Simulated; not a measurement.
Al (space group P6_3/mmc)

```xyz
4
Lattice="2.8062 0.0000 0.0000 -1.4031 2.4302 0.0000 0.0000 0.0000 9.3047" Properties=species:S:1:pos:R:3 pbc="T T T"
Al     0.0000     0.0000     0.0000
Al     0.0000     0.0000     4.6523
Al     0.0000     1.6201     2.3262
Al     1.4031     0.8101     6.9785
```

The slice is a (0001) plane (indices of the conventional cell) through the point (0.667, 0.333, 0.750) (fractional), spanned by u = [110] and v = [1 -1 0] in vectors of this cell: u (2.81 Å) and v (4.86 Å, at 90° to u). It covers one period; positions are fractions (u, v).

All values below come from LDA (plane waves to 420 eV, PAW, scalar-relativistic). k mesh 19×19×5. Near the nuclei the fields are pseudised (PAW); where an atom keeps semicore shells as valence, they peak there. Al was relaxed with its symmetry unable to fall. This structure of Al comes from the Materials Project and wasn't matched to a measured cell, so whether it has been observed is unchecked; the measured ambient cells at hand have space group No. 225.

Three fields on this plane, each scaled to ten steps between its own extremes (0 low, 9 high; the total valence density on a logarithmic scale, the potential cut 8 eV below its top; x marks points blanked near nuclei; v = 0 in the bottom row):

Map A
```
|xxxxx88788xxxx|
|xxxxx86468xxxx|
|xxxx7731377xxx|
|xxx885101588xx|
|67997521257997|
|66788766678876|
|23589987899853|
|01588xxxxx8851|
|1376xxxxxxx673|
|468xxxxxxxxx86|
|788xxxxxxxxx88|
|898xxxxxxxxx89|
|788xxxxxxxxx88|
|468xxxxxxxxx86|
|1377xxxxxxx773|
|01588xxxxx8851|
|12579976799752|
|66788766678876|
|78998532358998|
|xxx885101588xx|
|xxxx6731376xxx|
|xxxxx86468xxxx|
|xxxxx88788xxxx|
|xxxxx89898xxxx|
```

Map B
```
|xxxxx98689xxxx|
|xxxxx96569xxxx|
|xxxx9854589xxx|
|xxx986434689xx|
|78887544457888|
|44566777776654|
|11358999998531|
|00379xxxxx9730|
|0257xxxxxxx752|
|347xxxxxxxxx74|
|568xxxxxxxxx86|
|679xxxxxxxxx97|
|689xxxxxxxxx98|
|569xxxxxxxxx96|
|4589xxxxxxx985|
|34689xxxxx9864|
|44578887888754|
|77766544456677|
|99985311135899|
|xxx973000379xx|
|xxxx7520257xxx|
|xxxxx74347xxxx|
|xxxxx86568xxxx|
|xxxxx97679xxxx|
```

Map C
```
|xxxxx16761xxxx|
|xxxxx37873xxxx|
|xxxx0589850xxx|
|xxx057999750xx|
|01357899987531|
|66777776777776|
|99875310135789|
|99740xxxxx0479|
|9850xxxxxxx058|
|873xxxxxxxxx37|
|760xxxxxxxxx06|
|750xxxxxxxxx05|
|761xxxxxxxxx16|
|873xxxxxxxxx37|
|9850xxxxxxx058|
|99750xxxxx0579|
|99875310135789|
|67777766677777|
|01357899987531|
|xxx047999740xx|
|xxxx0589850xxx|
|xxxxx37873xxxx|
|xxxxx06760xxxx|
|xxxxx05750xxxx|
```

**Question.** Assign the maps to these fields: electron localisation function (ELF); valence electron density; electrostatic potential energy of an electron, from the cell's mean.

**Answer.** A is the electron localisation function (ELF); B is the valence electron density; C is the electrostatic potential energy of an electron, from the cell's mean.
